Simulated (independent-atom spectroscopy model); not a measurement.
## YPO₄: photoelectron survey

Material: YPO₄, density 4.263 g/cm³ (from a cell in the Crystallography Open Database). Peak areas are calculated for a homogeneous solid (computed cross sections, dipole angular factors, TPP-2M paths, tabulated binding energies of the elements, no chemical shifts). The TPP-2M gap parameter is set to 0, which shortens the paths if the solid is an insulator. The tabulated P 2p energy lies about 5 eV above that of elemental phosphorus, near the values of phosphates. At this photon energy non-dipole terms are ignored and TPP-2M is extrapolated. Listed are full shells bound by more than 14 eV, with kinetic energy above 150 eV and area above 1 % of the strongest (a doublet is listed only if both partners pass the cuts on binding and kinetic energy, and then whole if its stronger partner passes 1 %); Auger lines and the 2s levels of N, O and F are left out, and shallow levels are bands in real solids.

Conditions: photon energy 9251.7 eV, 54.7° between source and analyser.

Peaks as binding energy (eV) (assignment, relative intensity): 23.1 (Y 4p3/2, 2.2), 24.4 (Y 4p1/2, 1.2), 43.8 (Y 4s, 3.4), 155.8 (Y 3d5/2, 1.8), 157.7 (Y 3d3/2, 1.3), 189.3 (P 2s, 4.7), 298.8 (Y 3p3/2, 17.0), 310.6 (Y 3p1/2, 9.6), 392.0 (Y 3s, 21.2), 532.0 (O 1s, 20.7), 2080.0 (Y 2p3/2, 94.5), 2145.5 (P 1s, 57.8), 2156.0 (Y 2p1/2, 53.0), 2373.0 (Y 2s, 100.0).

Question: How do the shares of the listed intensity compare with the atomic fractions?

Answer: Y: 78.6 % of the intensity, 16.7 % of the atoms; P: 16.1 % of the intensity, 16.7 % of the atoms; O: 5.3 % of the intensity, 66.7 % of the atoms. Subshell cross sections and mean free paths differ from peak to peak.
